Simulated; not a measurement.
# Property card for LaAl2Si2

LaAl2Si2:
```yaml
crystal:
  lattice:
    - [4.24822, 0.00000, 0.00000]
    - [-2.12411, 3.67906, 0.00000]
    - [0.00000, 0.00000, 6.99356]
  atoms:
    - { symbol: La, position: [0.00000, 0.00000, 0.00000] }
    - { symbol: Al, position: [0.33333, 0.66667, 0.63704] }
    - { symbol: Al, position: [0.66667, 0.33333, 0.36296] }
    - { symbol: Si, position: [0.33333, 0.66667, 0.27303] }
    - { symbol: Si, position: [0.66667, 0.33333, 0.72697] }
```

Space group P-3m1 (No. 164); conventional cell a = b = 4.248 Å, c = 6.994 Å, α = β = 90.00°, γ = 120.00°.

Method: plane-wave PAW PBE. Geometry: relaxed at this level of theory. Other levels are named where they apply.

Cell and energy:

Volume per atom: 21.86 Å³
Density: 3.78 g/cm³
Formation energy from the elements (no fitted shifts): -0.42 eV/atom

Electronic structure:

Electronic character: metallic (no gap)
Density of states at the Fermi level: 0.40 states/eV per atom (mean over ±0.08 eV)
Gap with spin–orbit coupling: none (metallic)

Mechanics:

* **Bulk modulus (Birch–Murnaghan fit)**: 72.4 GPa
* **Pressure derivative B′**: 4.4
* **Elastic constants (relaxed ions, GPa)**: C11 = 120, C12 = 40.9, C13 = 53.4, C14 = -16.4, C33 = 127, C44 = 47.6
* **Mechanical stability**: stable (all eigenvalues of C positive)
* **Hill bulk and shear moduli**: 73.3 and 38.9 GPa
* **Young's modulus**: 99.1 GPa
* **Poisson's ratio**: 0.27
* **Debye temperature from the elastic constants**: 380 K

Phonons:

Highest zone-centre frequency: 362 cm⁻¹
Zone-centre stability: no imaginary mode at Γ

Charges:

- Bader charges: La +1.33, Al +1.61, Si -2.28 e

The workflow started from a Materials Project entry (that database holds measured and hypothetical structures alike); the Crystallography Open Database copy checked does not list it. Whether it is the stable phase at ambient conditions was not checked. The PBE relaxation kept the symmetry of its start. As this level gives no gap, shear constants depend on the k-mesh and smearing (Fermi–Dirac, 0.1 eV here). As this level gives no gap, phonon frequencies hold no LO–TO term and depend on the k-mesh and smearing (Fermi–Dirac, 0.1 eV here). The references are the lowest solids computed at this level, not always the standard phases. Scalar-relativistic: spin–orbit coupling is off unless named, which matters more the heavier the elements.

Potentials: the later of the program's two PAW sets.
